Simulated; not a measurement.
Q: Each is relaxed and computed with an electronic-structure code at the r²SCAN level (PAW). Which is the only one with a gap?
A) InP, P6_422 (In on 3c, P on 3d)
B) RbP2Rh2, I4/mmm (Rb on 2a, P on 4e, Rh on 4d)
C) InSb, NiAs type
D) BaNi2P2, I4/mmm (Ba on 2a, Ni on 4d, P on 4e)

A: A, InP, P6_422 (In on 3c, P on 3d). InP: gap 0.42 eV; InSb: metal; BaNi2P2: metal; RbP2Rh2: metal. Typed or built starts, not in the databases checked: InP, P6_422 (In on 3c, P on 3d); InSb, NiAs type. Not the usual ambient phase: InP, P6_422 (In on 3c, P on 3d); InSb, NiAs type. Standing as an ambient phase not checked: BaNi2P2, I4/mmm (Ba on 2a, Ni on 4d, P on 4e); RbP2Rh2, I4/mmm (Rb on 2a, P on 4e, Rh on 4d). All cells were relaxed under the symmetry of their starts (and spin orders); stability against distortions was not tested throughout. Rows with no word on spin ran without spin polarisation. Scalar-relativistic: spin–orbit coupling is off unless named, which matters more the heavier the elements.

Potentials: the later of the program's two PAW sets.
